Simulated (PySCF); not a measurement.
CH4Sn (SMILES [CH3][SnH]): properties at several levels of theory

```tsv
quantity	value	level	conditions
dipole moment	0.62 D	B3LYP/def2-TZVPD, PySCF	[1]
dipole moment	0.60 D	PBE/def2-TZVPD, PySCF	[1]
highest occupied level	-6.10 eV	B3LYP/def2-TZVPD, PySCF	[1]
highest occupied level	-5.29 eV	PBE/def2-TZVPD, PySCF	[1]
mean static polarisability	62.9 bohr³	B3LYP/def2-TZVPD, PySCF	[1]
mean static polarisability	64.3 bohr³	PBE/def2-TZVPD, PySCF	[1]
orbital gap	3.21 eV	B3LYP/def2-TZVPD, PySCF	[1]
orbital gap	1.90 eV	PBE/def2-TZVPD, PySCF	[1]
```

[1] gas phase, geometry r2SCAN-D4/def2-TZVP.

Read each number with its level of theory.
